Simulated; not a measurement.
A run. Input:

Input:
```yaml
crystal:
  lattice:
    - [-3.5858235377, 3.5858235377, 2.0908221273]
    - [3.5858235377, -3.5858235377, 2.0908221273]
    - [3.5858235377, 3.5858235377, -2.0908221273]
  atoms:
    - { symbol: Be, position: [0.3506010603, 0.0, 0.3506010603] }
    - { symbol: Be, position: [0.6493989397, 0.0, 0.6493989397] }
    - { symbol: Be, position: [0.5, 0.5, 0.5] }
    - { symbol: Be, position: [0.0, 0.5, 0.0] }
    - { symbol: Be, position: [0.0, 0.6493989397, 0.6493989397] }
    - { symbol: Be, position: [0.0, 0.3506010603, 0.3506010603] }
    - { symbol: Be, position: [0.2893929449, 0.5, 0.7893929449] }
    - { symbol: Be, position: [0.7106070551, 0.5, 0.2106070551] }
    - { symbol: Be, position: [0.5, 0.0, 0.0] }
    - { symbol: Be, position: [0.0, 0.0, 0.5] }
    - { symbol: Be, position: [0.5, 0.2893929449, 0.7893929449] }
    - { symbol: Be, position: [0.5, 0.7106070551, 0.2106070551] }
    - { symbol: W, position: [0.0, 0.0, 0.0] }
kpoints:
  mp_grid: { grid: [8, 8, 8] }
  band_path:
    path:
      - [[0.0, 0.0, 0.0], [0.0, 0.0, 0.5], [-0.5, 0.5, 0.5], [0.0, 0.0, 0.0], [0.3349955829, 0.3349955829, -0.3349955829]]  # Γ-X-M-Γ-Z
      - [[-0.3349955829, 0.6650044171, 0.3349955829], [-0.5, 0.5, 0.5]]  # Z_0-M
      - [[0.0, 0.0, 0.5], [0.25, 0.25, 0.25], [0.0, 0.5, 0.0], [0.0, 0.0, 0.0]]  # X-P-N-Γ
    npoints: 9
basis: { xc_grid: 2 }
hamiltonian:
  xc: pbesol
  pseudopotentials: { kind: paw }
magnetization: { noncollinear: true, spin_orbit: true }
scf:
  n_extra_bands: 26
  convergence: { dr2_threshold: 0.0000000001 }
  occupations: { method: gaussian, width: 0.05 }
output: { eigenvalues: true }
```

Output (shortened):

```
Pseudopotentials: kind: paw_fr
Pseudopotential: Be, paw_fr, valence charge 2
Pseudopotential: W, paw_fr, valence charge 14
Functional definition: PBEsol
non-collinear run that drives no moment, with spin-orbit …
Crystal: 13 atoms, lattice volume = 107.536 Å³
Basis set: ecut = 420 eV, 2091 PW (Γ), exchange–correlation on 80×80×80 points (8 copies of the dense FFT grid, shifted against one another)
Bands: 64, of which v1, the nominal top of the filled ones, is band 38 counted from 1 (37 counted from 0)
Symmetry: 16 space group operations + 16 with time reversal
k-points: 59 of 512
Projection manifold: j_resolved (fully-relativistic pseudo-atomic orbitals)
PAW frozen core: Be, regenerated for the run's functional, and the local potential with it
PAW frozen core: W, regenerated for the run's functional, and the local potential with it
Initial density: superposition of atomic densities (chi_scale 0.1, normalization cell, long waves kept (reshape's long-wave potential 0.02 eV rms))
Initial wavefunctions: pseudopotential atomic-orbital guess
Eigensolver: davidson
Functional: x = pbesol(κ = 0.804, μ = 0.12345679012345678), c = pbesol(β = 0.046)
SCF iter   1: F=—  HF=-11371.965621 eV  |F-HF|=—  |Δ(HF+E_count)|=         —  Δρ=9.46e-2  dr2=2.91e1  dr2_m=0.00e0 (ungated)  ethr=3.10e-3  |M|=0.00e0 ∫|m|=0.00e0 μB  |m|>n=0.0e0 m-floor=0.0e0 τ_xc=0.0e0  β_m=0.30  ⟨swp⟩=7.9  Hψ=11033  notcnv=0  defer=506
all-band conjugate gradients solve this SCF's bands
preconditioner: auto → none
SCF iter   2: F=—  HF=-11368.737518 eV  |F-HF|=—  |Δ(HF+E_count)|=    3.23e0  Δρ=6.68e-2  dr2=1.84e1  dr2_m=0.00e0 (ungated)  ethr=3.10e-3  |M|=0.00e0 ∫|m|=0.00e0 μB  |m|>n=0.0e0 m-floor=0.0e0 τ_xc=0.0e0  β_m=0.24  ⟨swp⟩=4.0  Hψ=4338  notcnv=0  defer=1196
preconditioner: auto → Kerker (q_TF=auto, 2.294 Å⁻¹)
spin=Noncollinear: Kerker preconditioning applied to the charge; magnetization (m_x, m_y, m_z) channels mix plain (no charge-response kernel on spin).
SCF iter   3: F=—  HF=-11366.455775 eV  |F-HF|=—  |Δ(HF+E_count)|=    2.28e0  Δρ=2.17e-2  dr2=1.03e0  dr2_m=0.00e0 (ungated)  ethr=3.10e-3  |M|=0.00e0 ∫|m|=0.00e0 μB  |m|>n=0.0e0 m-floor=0.0e0 τ_xc=0.0e0  β_m=0.62  ⟨swp⟩=3.0  Hψ=3547  notcnv=0  defer=1158
SCF iter   4: F=—  HF=-11366.540285 eV  |F-HF|=—  |Δ(HF+E_count)|=   8.45e-2  Δρ=2.95e-2  dr2=2.81e0  dr2_m=0.00e0 (ungated)  ethr=2.70e-3  |M|=0.00e0 ∫|m|=0.00e0 μB  |m|>n=0.0e0 m-floor=0.0e0 τ_xc=0.0e0  β_m=0.52  ⟨swp⟩=3.0  Hψ=3190  notcnv=0  defer=1178  recentre
SCF iter   5: F=—  HF=-11366.188170 eV  |F-HF|=—  |Δ(HF+E_count)|=   3.52e-1  Δρ=6.42e-3  dr2=1.15e-1  dr2_m=0.00e0 (ungated)  ethr=2.70e-3  |M|=0.00e0 ∫|m|=0.00e0 μB  |m|>n=0.0e0 m-floor=0.0e0 τ_xc=0.0e0  β_m=0.56  ⟨swp⟩=2.5  Hψ=2582  notcnv=0  defer=1180
SCF iter   6: F=—  HF=-11366.166412 eV  |F-HF|=—  |Δ(HF+E_count)|=   2.18e-2  Δρ=4.78e-3  dr2=5.76e-2  dr2_m=0.00e0 (ungated)  ethr=3.03e-4  |M|=0.00e0 ∫|m|=0.00e0 μB  |m|>n=0.0e0 m-floor=0.0e0 τ_xc=0.0e0  β_m=0.65  ⟨swp⟩=2.3  Hψ=2718  notcnv=0  defer=1176
SCF iter   7: F=—  HF=-11366.159854 eV  |F-HF|=—  |Δ(HF+E_count)|=   6.56e-3  Δρ=2.82e-3  dr2=1.59e-2  dr2_m=0.00e0 (ungated)  ethr=1.52e-4  |M|=0.00e0 ∫|m|=0.00e0 μB  |m|>n=0.0e0 m-floor=0.0e0 τ_xc=0.0e0  β_m=0.82  ⟨swp⟩=1.1  Hψ=1311  notcnv=0  defer=1176
SCF iter   8: F=—  HF=-11366.157115 eV  |F-HF|=—  |Δ(HF+E_count)|=   2.74e-3  Δρ=4.76e-4  dr2=4.89e-4  dr2_m=0.00e0 (ungated)  ethr=4.19e-5  |M|=0.00e0 ∫|m|=0.00e0 μB  |m|>n=0.0e0 m-floor=0.0e0 τ_xc=0.0e0  β_m=0.82  ⟨swp⟩=2.1  Hψ=1725  notcnv=0  defer=1176
SCF iter  13: F=-11366.157038 eV  HF=-11366.157038 eV  |F-HF|=1.82e-12  |Δ(HF+E_count)|=  2.73e-11  Δρ=2.51e-8  dr2=8.37e-13  dr2_m=0.00e0 (ungated)  ethr=1.00e-12  |M|=0.00e0 ∫|m|=0.00e0 μB  |m|>n=0.0e0 m-floor=0.0e0 τ_xc=0.0e0  ⟨swp⟩=10.6  Hψ=9203  notcnv=0
SCF 1 converged in 13 iterations: F = -11366.157038 eV  dr2 = 8.37e-13
NSCF: frozen V_eff on 75 k-points
SCF converged after 13 iterations
Magnetization: |M| = 0.0000 μB,  M = (+0.0000, +0.0000, +0.0000) μB
Absolute magnetization: 0.0000 μB (∫|m|)
  site 0: m = (+0.0000, +0.0000, +0.0000) μB, |m| = 0.0000 μB  (R = 0.88 Å)
  site 1: m = (+0.0000, +0.0000, +0.0000) μB, |m| = 0.0000 μB  (R = 0.88 Å)
  site 2: m = (+0.0000, +0.0000, +0.0000) μB, |m| = 0.0000 μB  (R = 0.86 Å)
  site 3: m = (+0.0000, +0.0000, +0.0000) μB, |m| = 0.0000 μB  (R = 0.86 Å)
  site 4: m = (+0.0000, +0.0000, +0.0000) μB, |m| = 0.0000 μB  (R = 0.88 Å)
  site 5: m = (+0.0000, +0.0000, +0.0000) μB, |m| = 0.0000 μB  (R = 0.88 Å)
  site 6: m = (+0.0000, +0.0000, +0.0000) μB, |m| = 0.0000 μB  (R = 0.86 Å)
  site 7: m = (+0.0000, +0.0000, +0.0000) μB, |m| = 0.0000 μB  (R = 0.86 Å)
  site 8: m = (+0.0000, +0.0000, +0.0000) μB, |m| = 0.0000 μB  (R = 0.86 Å)
  site 9: m = (+0.0000, +0.0000, +0.0000) μB, |m| = 0.0000 μB  (R = 0.86 Å)
  site 10: m = (+0.0000, +0.0000, +0.0000) μB, |m| = 0.0000 μB  (R = 0.86 Å)
  site 11: m = (+0.0000, +0.0000, +0.0000) μB, |m| = 0.0000 μB  (R = 0.86 Å)
  site 12: m = (+0.0000, +0.0000, +0.0000) μB, |m| = 0.0000 μB  (R = 1.04 Å)
Free energy (F): -11366.157038 eV
Harris-Foulkes:  -11366.157038 eV  (|F-HF|=1.82e-12)
Internal energy: -11366.153826 eV  (E = F + TS)
E sigma→0 (E₀):  -11366.155432 eV
Entropy (-TS):   -0.003212 eV (-0.247 meV/atom)
Fermi energy:    10.143775 eV
--- Per-component energies (eV) ---
  E_band       = -129.988287
  E_kinetic    = 707.787610
  E_local      = -1309.133670  (includes V_loc(G=0)·N_el)
  E_nonlocal   = 53.413642
  E_hartree    = 526.652010
  E_xc         = -503.619948
  E_vxc        = -492.149109  (∫ρ·V_xc dr)
  E_paw        = -9143.807664  (= ΣΔE_a)
  E_vpaw       = -143.210669  (= ΣTr[D̂ρ^β])
  E_aug_tail   = -0.000081  (compensation charges beyond the density's cutoff)
  E_ewald      = -1697.786744
  E_core_change = 0.341021  (= ΣΔE_core)
  E_smearing   = -0.003212  (= −TS)
  E_closure    = 0.000000  (closes the sum)
  Σ components = -11366.157038   (vs F -11366.157038, Δ=0.00e0)
  [band-id]    e_kinetic+e_local+e_nonlocal+2·e_hartree+e_vxc+e_vpaw+e_augmentation_tail = -129.988258   (vs E_band -129.988287, Δ=2.90e-5)
--- Band table (eV; the first three rows and the last of 59) ---
  k-point 0: bands = ["-63.5356", "-63.5356", "-35.0199", "-35.0199", "-25.3123", "-25.3123", "-25.1661", "-25.1661", "-0.8034", "-0.8034", "2.7301", "2.7301", "3.7653", "3.7653", "3.8390", "3.8390", "3.8746", "3.8746", "6.4074", "6.4074", "6.4074", "6.4074", "6.6091", "6.6091", "6.6243", "6.6243", "6.7221", "6.7221", "6.9155", "6.9155", "7.0246", "7.0246", "7.0267", "7.0267", "7.2894", "7.2894", "8.2961", "8.2961", "9.7403", "9.7403", "10.9852", "10.9852", "12.6283", "12.6283", "12.8153", "12.8153", "12.9451", "12.9451", "15.6332", "15.6332", "15.7292", "15.7292", "16.1343", "16.1343", "16.2891", "16.2891", "16.2976", "16.2976", "16.5892", "16.5892", "16.9023", "16.9023", "16.9123", "16.9123"]
  k-point 1: bands = ["-63.5356", "-63.5356", "-35.0199", "-35.0199", "-25.3123", "-25.3123", "-25.1661", "-25.1661", "-0.7292", "-0.7292", "2.4104", "2.4104", "3.3852", "3.3852", "3.8459", "3.8459", "4.7119", "4.7119", "5.9939", "5.9939", "6.0661", "6.0661", "6.1501", "6.1501", "6.7221", "6.7221", "6.8121", "6.8121", "6.9795", "6.9795", "7.2900", "7.2900", "7.4125", "7.4125", "7.6772", "7.6772", "8.1987", "8.1987", "9.8199", "9.8199", "11.0496", "11.0496", "12.5461", "12.5461", "12.9709", "12.9709", "13.1285", "13.1285", "14.9187", "14.9187", "15.3588", "15.3588", "16.1073", "16.1073", "16.1906", "16.1906", "16.2271", "16.2271", "16.3515", "16.3515", "17.0388", "17.0388", "17.3800", "17.3800"]
  k-point 2: bands = ["-63.5356", "-63.5356", "-35.0199", "-35.0199", "-25.3123", "-25.3123", "-25.1661", "-25.1661", "-0.5081", "-0.5081", "1.6929", "1.6929", "3.4909", "3.4909", "3.9200", "3.9200", "5.2844", "5.2844", "5.5745", "5.5745", "5.7776", "5.7776", "5.9067", "5.9067", "6.3603", "6.3603", "6.8062", "6.8062", "6.9124", "6.9124", "7.9287", "7.9287", "8.0335", "8.0335", "8.1413", "8.1413", "8.3599", "8.3599", "10.0410", "10.0410", "10.9808", "10.9808", "11.8936", "11.8936", "13.4256", "13.4256", "13.9412", "13.9412", "14.1037", "14.1037", "14.7435", "14.7435", "15.6265", "15.6265", "15.8851", "15.8851", "16.0472", "16.0472", "16.0868", "16.0868", "16.9891", "16.9891", "17.7377", "17.7377"]
  k-point 58: bands = ["-63.5356", "-63.5356", "-35.0198", "-35.0198", "-25.3121", "-25.3121", "-25.1660", "-25.1660", "1.2619", "1.2619", "1.4562", "1.4562", "1.5662", "1.5662", "1.6079", "1.6079", "5.2326", "5.2326", "5.5693", "5.5693", "6.3221", "6.3221", "6.6271", "6.6271", "6.8082", "6.8082", "6.9252", "6.9252", "7.6619", "7.6619", "7.7477", "7.7477", "7.7724", "7.7724", "10.7227", "10.7227", "10.8127", "10.8127", "11.9177", "11.9177", "12.0361", "12.0361", "12.4532", "12.4532", "12.8773", "12.8773", "12.9024", "12.9024", "13.1552", "13.1552", "13.3505", "13.3505", "13.7192", "13.7192", "14.1221", "14.1221", "14.3226", "14.3226", "14.3336", "14.3336", "15.0958", "15.0958", "16.6086", "16.6086"]
  band table: 64 of 64 bands, residual norms ≤ 1.0e-3 eV
```

Cost: very roughly 110 core-seconds on shared cores.

Space group I4/mmm. The workflow started from a Materials Project entry (that database holds measured and hypothetical structures alike); the Crystallography Open Database copy checked does not list it. Whether it is the stable phase at ambient conditions was not checked. Symmetry was held in the PBEsol relaxation; of distortions, only those at the zone centre were tested. No spin polarisation was allowed. Axis ratios of metals converge slowly with the k-mesh, so a and c are less sure than the volume.

Potentials: the later of the program's two PAW sets.

The program is a plane-wave DFT code.
